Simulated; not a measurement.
## PaAg2 in the MoSi2-type structure

Computed with an electronic-structure code (plane waves, PAW, 420 eV cutoff): PBE, scalar-relativistic, collinear spin, 16×16×16 k-mesh, Gaussian smearing of 0.05 eV; PAW files: the program's generated set soft_2.

Space group I4/mmm (No. 139). a = 3.061 Å, b = 3.061 Å, c = 13.315 Å, α = 90.00°, β = 90.00°, γ = 90.00°
```tsv
atom	site	symmetry	x	y	z
Pa	2a	4/mmm	0.0000	0.0000	0.0000
Ag	4e	4mm	0.0000	0.0000	0.3227
```

The structure was built from a prototype; whether the compound forms in it isn't claimed.

Magnetic state: non-magnetic, site spin moments none.

Q: Which orbitals carry the states at the Fermi level, and how many states are there?

A: Within 0.1 eV of it: Pa 5f 67 %, Pa 6d 23 % (shares among the projected shells; no valence p shell of Pa is among them). The Fermi level sits on a steep edge: the density of states is 3.2, 4.6 and 8.5 states/eV per cell at −0.1, 0 and +0.1 eV.

Density of states (tetrahedra, averaged over 0.5 eV; states/eV per cell of 3 atoms; energy in eV from the Fermi level):

| E (eV) | DOS |
| --- | --- |
| -5.60 | 9.5 |
| -5.10 | 6.3 |
| -4.60 | 10.1 |
| -4.10 | 8.4 |
| -3.60 | 6.2 |
| -3.10 | 0.8 |
| -2.60 | 0.8 |
| -2.10 | 2.3 |
| -1.60 | 2.2 |
| -1.10 | 1.5 |
| -0.60 | 2.8 |
| -0.10 | 4.3 |
| 0.40 | 8.3 |
| 0.90 | 5.9 |
| 1.40 | 5.9 |
| 1.90 | 5.0 |
| 2.40 | 2.7 |
| 2.90 | 1.9 |
| 3.40 | 0.8 |
| 3.90 | 1.8 |
| 4.40 | 2.0 |
| 4.90 | 1.7 |

The calculation's cell holds 51 valence electrons, an odd number. Without magnetic order each band takes two, so one stays part-filled and the crystal must be a metal. (Only strong correlation, outside this picture, could make a Mott insulator of it.)

Spin–orbit coupling, which matters for such heavy elements, is left out. The run wasn't fully tested for a lower electronic state.

Time and hardware: the run behind this (3 atoms in its input, 2 SCF iterations) took 79 s of wall time on 2 threads (processor not recorded). The program was a development build.
